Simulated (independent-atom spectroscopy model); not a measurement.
Calculated thin-foil intensities (RBEB ionisation, xraylib yields and rates) for an ideal detector. Only a fixed set of main lines is modelled (Kα, Kβ; from Sc Lℓ, Lη, Lα, Lβ1-4,6,15, Lγ1-3; from Gd Mα and Mβ, which are rough), and Siegbahn partners within 80 eV are merged at their weighted mean. Lines under 0.5 % are left out. Conditions: 100 keV beam, spectrum up to 40 keV.

**Question.** Which composition gives this spectrum?

```tsv
energy (keV)	relative intensity
0.556	8.8
0.568	2.6
0.637	65.7
0.648	20.3
0.720	4.0
1.037	4.9
1.068	1.9
1.188	100.0
1.219	42.3
1.291	5.5
5.895	92.8
6.490	12.4
9.876	71.3
10.980	10.2
```

In this model the signal per atom, relative to the largest, is 0.928 for the peak at 5.895, 1.00 for the peak at 1.188.

A. Mn₅Ge₃
B. MnGe₂
C. MnGe
D. Mn₂Ge

**Answer.** C. Assignments: 0.556 Mn Lℓ, 0.568 Mn Lη, 0.637 Mn Lα1,2, 0.648 Mn Lβ1, 0.720 Mn Lβ3,4, 1.037 Ge Lℓ, 1.068 Ge Lη, 1.188 Ge Lα1,2, 1.219 Ge Lβ1, 1.291 Ge Lβ3,4, 5.895 Mn Kα1,2, 6.490 Mn Kβ1,3, 9.876 Ge Kα1,2, 10.980 Ge Kβ1,3. Intensity over signal per atom gives Mn 92.8/0.928 ≈ 100, Ge 100.0/1.00 ≈ 100, in the ratio 1 : 1.
